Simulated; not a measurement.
An input:

Input:
```yaml
crystal:
  lattice:
    - [5.9034054386, 0.0, 0.0]
    - [0.0, 3.5642034148, 0.0]
    - [0.0, 0.0, 6.9522033036]
  atoms:
    - { symbol: Ca, position: [0.2505161481, 0.25, 0.8916501202] }
    - { symbol: Ca, position: [0.7494838519, 0.75, 0.1083498798] }
    - { symbol: Ca, position: [0.2494838519, 0.75, 0.3916501202] }
    - { symbol: Ca, position: [0.7505161481, 0.25, 0.6083498798] }
    - { symbol: F, position: [0.4817072377, 0.25, 0.1627230292] }
    - { symbol: F, position: [0.5182927623, 0.75, 0.8372769708] }
    - { symbol: F, position: [0.0182927623, 0.75, 0.6627230292] }
    - { symbol: F, position: [0.9817072377, 0.25, 0.3372769708] }
    - { symbol: F, position: [0.6420399452, 0.75, 0.424294026] }
    - { symbol: F, position: [0.3579600548, 0.25, 0.575705974] }
    - { symbol: F, position: [0.8579600548, 0.25, 0.924294026] }
    - { symbol: F, position: [0.1420399452, 0.75, 0.075705974] }
kpoints:
  mp_grid: { grid: [5, 8, 4] }
basis: { xc_grid: 2 }
hamiltonian:
  xc: pbesol
  pseudopotentials: { paw: { folder: ./paw }, kind: paw }
scf:
  occupations: { method: gaussian, width: 0.01 }
relax:
  f_tol: 0.002
  max_steps: 60
  cell: { stress_tol: 0.015 }
output: { eigenvalues: true }
```

Problem. How many symmetry operations and irreducible k-points will the run report?

Solution. 8 operations, 45 of 160 k-points.

Problem. With a cutoff of 420 eV, how many plane waves at Γ?

Solution. 2855.

It took about 70 core-seconds (a rough figure) on shared server cores.

Space group Pnma. The workflow started from a Materials Project entry (that database holds measured and hypothetical structures alike); the Crystallography Open Database copy checked does not list it. It is not the phase usual at ambient conditions (space group No. 225). The PBEsol relaxation kept the symmetry of its start; whether a distortion lowers the energy is not shown.

Potentials: the earlier of the program's two PAW sets. The files were generated under PBE; for other functionals the program regenerates the frozen cores, and for LDA and PBEsol the local potential too.

The program is a plane-wave DFT code.
